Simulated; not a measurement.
Consider the following.

HfC (zinc blende, F-43m), a = b = c = 4.9960 Å, α = β = γ = 90.00°; the cell used has 2 atoms.

This is the PBEsol-relaxed structure.

**Question.** All from plane-wave PAW PBEsol, unless another level is named. Predict the hole effective mass.

**Answer.** 0.70, 0.70, 9.8 mₑ (principal values).

**Question.** Give the HSE06 gap on the PBEsol cell.

**Answer.** 0.93 eV.

**Question.** Predict the valence-band maximum.

**Answer.** at W.

The start of the workflow was typed in or built on a structure type; neither database checked (COD, Materials Project) lists it. It is not the phase usual at ambient conditions (space group No. 225). Symmetry was held in the PBEsol relaxation; whether a distortion lowers the energy is not shown. The run is not spin-polarised. Scalar-relativistic: spin–orbit coupling is off unless named, which matters more the heavier the elements.

Potentials: the earlier of the program's two PAW sets. The files were generated under PBE; for other functionals the program regenerates the frozen cores, and for LDA and PBEsol the local potential too.
